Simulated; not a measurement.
An input:

Input:
```yaml
crystal:
  lattice:
    - [1.5187, -5.7417, 0.0]
    - [1.5187, 5.7417, 0.0]
    - [0.0, 0.0, 3.0083]
  atoms:
    - { symbol: Si, position: [0.0, 0.0, 0.0] }
    - { symbol: W, position: [0.35307, 0.64693, 0.5] }
    - { symbol: W, position: [0.64693, 0.35307, 0.5] }
    - { symbol: B, position: [0.20579, 0.79421, 0.0] }
    - { symbol: B, position: [0.79421, 0.20579, 0.0] }
kpoints:
  mp_grid: { grid: [8, 8, 8] }
hamiltonian:
  xc: r2scan
  pseudopotentials: { paw: { folder: ./paw }, kind: paw }
scf:
  occupations: { method: gaussian, width: 0.05 }
relax:
  f_tol: 0.02
  max_steps: 150
  cell: {}
output: { eigenvalues: true }
```

### Question
How many symmetry operations and irreducible k-points will the run report?

### Answer
8 operations, 105 of 512 k-points.

### Question
With a cutoff of 500 eV, how many plane waves at Γ?

### Answer
1355.

It took roughly 4 core-minutes on shared server cores.

Space group Cmmm. The start of the workflow was typed in or built on a structure type; neither database checked (COD, Materials Project) lists it. Whether it is the stable phase at ambient conditions was not checked. The r²SCAN relaxation kept the symmetry of its start; whether a distortion lowers the energy is not shown. The run is not spin-polarised. Spin–orbit coupling is left out wherever it is not named.

Potentials: the earlier of the program's two PAW sets. The files were generated under PBE; for other functionals the program regenerates the frozen cores, and for LDA and PBEsol the local potential too.

The program is a plane-wave DFT code.
